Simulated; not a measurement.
According to PBEsol (plane waves, PAW), MgO in the tetragonal phase (P4_2/mnm; Mg on 4g, O on 4f) relaxes to a = 5.511 Å, c = 3.276 Å. Against the elements it lies at -2.59 eV/atom, with no fitted shifts.

It is gapped at this level: 3.36 eV (smallest direct gap 3.37 eV). The valence maximum lies on the M–Γ line, 83 % of the way from M and the conduction minimum at Γ. The screened hybrid HSE06 puts the gap at 5.07 eV. Electrons at the band edge weigh 0.34, 0.34, 0.36 mₑ (principal values).

An equation-of-state fit gives a bulk modulus of 104 GPa. The relaxed-ion elastic constants in GPa are C11 = 122, C12 = 96.0, C13 = 95.8, C33 = 205, C44 = 44.4, C66 = 67.1. The elastic constants imply a Debye temperature near 531 K. Perturbation theory gives ε∞ = 3.01 (xx = yy), 2.96 (zz). Letting the ions move raises it to ε0 = 6.13 (xx = yy), 5.08 (zz). Born charges are Mg +1.80, O -1.80 e. The phonon dispersion is stable (no imaginary branch). Without the LO–TO term the highest mode at Γ lies at 602 cm⁻¹.

The start of the workflow was typed in or built on a structure type; neither database checked (COD, Materials Project) lists it. It is not the phase usual at ambient conditions (space group No. 225). Symmetry was held in the PBEsol relaxation. The references are the lowest solids computed at this level, not always the standard phases (solids in place of the gases).

Potentials: the earlier of the program's two PAW sets. The files were generated under PBE; for other functionals the program regenerates the frozen cores, and for LDA and PBEsol the local potential too.
